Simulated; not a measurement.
Screening note. Bulk modulus and its pressure derivative give the pressure that a small compression needs; a soft, simple solid makes a sensitive pressure gauge, a stiff one a good anvil or seat.

The yardstick is Si. Hydrostatic compression by 3 % of the volume (V₀/V = 1.0309), no change of phase.

Levels of theory: B₀, B₀′: r²SCAN, Birch–Murnaghan fit of energy against volume; volume per atom: r²SCAN, relaxed cell.

Runs started from generated or typed cells of the structure named: Si. Whether these are the forms stable at ambient conditions was not checked: SrCd2Sb2 (P-3m1, hP5); BaAu2 (P6/mmm, hP3); LaIr5 (P6/mmm, hP6); BaHCl (P4/nmm, tP6). Spin–orbit coupling is left out unless named.

Definitions used: linear estimate = B₀ × compression; P = (B₀/B₀′)[(V₀/V)^B₀′ − 1]; modulus under load = B₀ + B₀′P; relative pressure = P/P_ref.

```csv
crystal,B₀ (GPa),B₀′,V (Å³/atom),linear estimate (GPa),Murnaghan pressure (GPa),modulus there (GPa),pressure (relative)
"SrCd2Sb2 (P-3m1, hP5)",42.0,4.4,30.79,1.3,0.8892,45.9,0.28
"Si (diamond type), reference",96.8,4.2,20.17,2.9,3.142,110,1.00
"BaAu2 (P6/mmm, hP3)",44.9,3.5,28.37,1.3,1.442,49.9,0.46
"LaIr5 (P6/mmm, hP6)",234,4.8,17.80,7.0,7.668,271,2.4
"BaHCl (P4/nmm, tP6)",35.5,4.2,23.35,1.1,1.152,40.3,0.37
```

Check the column «Murnaghan pressure (GPa)» against the rules: one row is wrong, and what depends on it inherits the slip. Find and correct it.

The row of SrCd2Sb2 (P-3m1, hP5) shows 0.8892. From its own inputs, P = (42.0/4.4) × (1.0309^4.4 − 1) = 1.368 GPa. Carried on: modulus there: 42.0 + 4.4 × 1.368 = 48.0 GPa; relative pressure: 1.368/3.142 = 0.44. The other rows agree with the rules.

With the correction: Ranking by relative pressure, highest first: LaIr5 (P6/mmm, hP6) (2.4 ± 0.12), Si (1.00 ± 0.050), BaAu2 (P6/mmm, hP3) (0.46 ± 0.023) ≈ SrCd2Sb2 (P-3m1, hP5) (0.44 ± 0.022), BaHCl (P4/nmm, tP6) (0.37 ± 0.018). The ± follows from allowances picked for this note (B₀ 5 %, B₀′ 0.4), carried to first order and added in quadrature, each row's own inputs moving alone; ≈ joins neighbours closer than their two ± added in quadrature.

B₀′ is the least certain number of such a fit, often by half a unit. Where several phases of a formula are at hand, those over 0.1 eV/atom above the lowest were not drawn (by r²SCAN where it compared them, else by the largest value; a layered or molecular lowest phase counts only with a dispersion term); other phases could lie lower still. Rows were sampled with a lean to familiar crystals, related or not, whatever their agreement with measurement; tables with many equal figures were not kept. Limits of the draw: no layered crystals, B₀′ of 2 to 8; no unfamiliar magnets, and cubic perovskites only if shown or known to be stable. As a rule kept out of such tables: 4f compounds, open-shell compounds run without a Hubbard term, cells found unstable in the tests at hand, cells close to a higher symmetry, and runs set to a pressure or over 12 % in volume from the crystal's fullest run.
